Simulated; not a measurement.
An input:

Input:
```yaml
crystal:
  lattice:
    - [4.0974465275, 0.0, 0.0]
    - [0.0, 4.0974465275, 0.0]
    - [0.0, 0.0, 4.0974465275]
  atoms:
    - { symbol: Y, position: [0.0, 0.0, 0.0] }
    - { symbol: Pt, position: [0.5, 0.5, 0.0] }
    - { symbol: Pt, position: [0.0, 0.5, 0.5] }
    - { symbol: Pt, position: [0.5, 0.0, 0.5] }
kpoints:
  mp_grid: { grid: [10, 10, 10] }
hamiltonian:
  xc: r2scan
  pseudopotentials: { kind: paw }
scf:
  occupations: { method: gaussian, width: 0.1 }
relax:
  f_tol: 0.01
  max_steps: 60
  cell: { stress_tol: 0.015 }
output: { eigenvalues: true }
```

### Question
How many symmetry operations and irreducible k-points will the run report?

### Answer
48 operations, 56 of 1000 k-points.

### Question
With a cutoff of 500 eV, how many plane waves at Γ?

### Answer
1743.

It took about 60 core-seconds (a rough figure) on shared server cores.

Space group Pm-3m (Cu3Au type). The workflow started from a Materials Project entry (that database holds measured and hypothetical structures alike); the Crystallography Open Database files this formula in space group No. 221, but the cells were not matched. Whether it is the stable phase at ambient conditions was not checked. The r²SCAN relaxation kept the symmetry of its start; whether a distortion lowers the energy is not shown. No spin polarisation was allowed. Spin–orbit coupling is left out wherever it is not named.

Potentials: the later of the program's two PAW sets.

The program is a plane-wave DFT code.
